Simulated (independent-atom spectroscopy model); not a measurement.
Angle-resolved photoemission from 8.4 nm La₂O₃ on Al₂O₃

Model calculation of the angle-resolved photoelectron peak ratio of a uniform film on a substrate, with effective attenuation lengths from TPP-2M inelastic mean free paths (nominal band gaps) corrected for elastic scattering by the single-scattering albedo, Dirac-Hartree-Slater cross sections, magic-angle geometry in the dipole approximation. Angles are from the surface normal. Film La₂O₃ (5.87 g/cm³) on Al₂O₃ (3.95 g/cm³), photon energy 9251.7 eV, peaks La 2p3/2 (film) and Al 1s (substrate).

Attenuation lengths: 5.05 nm for the film peak in the film, 9.48 nm for the substrate peak in the film and 12.7 nm in the substrate.

The ratio is R = R∞·[1 − exp(−d/(L_f cos θ))]/exp(−d/(L_s cos θ)), with L_f and L_s the first two lengths and R∞ = 2.849 the ratio of the bulk signals, which holds the third.

| emission angle (°) | film/substrate ratio |
| --- | --- |
| 0 | 5.60 |
| 10 | 5.71 |
| 20 | 6.07 |
| 30 | 6.77 |
| 40 | 8.03 |
| 45 | 9.03 |
| 50 | 10.5 |
| 55 | 12.6 |
